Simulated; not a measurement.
CdH₂O₂:
```
CELL_PARAMETERS angstrom
      3.57573     0.00000     0.00000
     -1.78787     3.09667     0.00000
      0.00000     0.00000     4.82378
ATOMIC_POSITIONS crystal
  Cd 0.00000 0.00000 0.00000
  H  0.66667 0.33333 0.56967
  H  0.33333 0.66667 0.43033
  O  0.66667 0.33333 0.77135
  O  0.33333 0.66667 0.22865
```

Relaxed with PBE. Special points in fractions of this cell's reciprocal vectors: Γ (0.000, 0.000, 0.000); M (0.500, 0.000, 0.000); K (0.333, 0.333, 0.000); A (0.000, 0.000, 0.500); L (0.500, 0.000, 0.500); H (0.333, 0.333, 0.500).

Problem. List the band energies nearest the valence-band maximum at these points for PBE in a plane-wave PAW code.

Solution. In eV from the valence-band maximum; about four levels below and three above (degenerate sets whole), none deeper than 8.9 eV; points with the same levels are listed once.

| k | below | above |
|---|---|---|
| Γ | -0.96 -0.96 -0.25 -0.25 | 1.70 6.35 9.32 |
| M | -2.84 -2.22 -1.97 0.00 | 6.38 6.39 8.64 |
| K | -3.49 -1.46 -1.46 -1.44 | 6.72 7.88 7.88 |
| A | -1.12 -1.12 -0.07 -0.07 | 4.11 4.31 10.45 |
| L | -2.15 -2.10 -1.66 -0.34 | 5.92 6.92 8.68 |
| H | -3.04 -2.07 -0.92 -0.92 | 6.94 8.07 8.41 8.41 |

Space group P-3m1. The workflow started from a Materials Project entry (that database holds measured and hypothetical structures alike); the Crystallography Open Database copy checked does not list it. Its standing as an ambient phase is unchecked. The PBE relaxation kept the symmetry of its start; whether a distortion lowers the energy is not shown. A crystal of weakly bound layers computed without a dispersion correction: the cell and the soft elastic constants depend strongly on that. Scalar-relativistic: spin–orbit coupling is off unless named, which matters more the heavier the elements.

Potentials: the later of the program's two PAW sets.
